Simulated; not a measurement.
Task: Each is relaxed and computed with plane-wave PAW LDA. Which is the only metal?
(A) TaP, I4_1md (Ta on 4a, P on 4a)
(B) CdPS3, C2/m (Cd on 4g, P on 4i, S on 8j, S on 4i)
(C) InGaP2, R3m (In on 3a, Ga on 3a, P on 3a, P on 3a)
(D) AlP, zinc blende

Result: A, TaP, I4_1md (Ta on 4a, P on 4a). TaP: metal; AlP: gap 1.42 eV (indirect); CdPS3: gap 1.71 eV (indirect); InGaP2: gap 0.68 eV (direct). Standing as an ambient phase not checked: TaP, I4_1md (Ta on 4a, P on 4a); CdPS3, C2/m (Cd on 4g, P on 4i, S on 8j, S on 4i); InGaP2, R3m (In on 3a, Ga on 3a, P on 3a, P on 3a). Weakly bound layers, chains or molecules computed without a dispersion correction, so cells and soft constants are ill determined: CdPS3, C2/m (Cd on 4g, P on 4i, S on 8j, S on 4i). Perhaps ordered models of mixed-site phases: InGaP2, R3m (In on 3a, Ga on 3a, P on 3a, P on 3a). All cells were relaxed under the symmetry of their starts (and spin orders); stability against distortions was not tested throughout. Rows with no word on spin ran without spin polarisation. Scalar-relativistic: spin–orbit coupling is off unless named, which matters more the heavier the elements.

Potentials: the later of the program's two PAW sets.
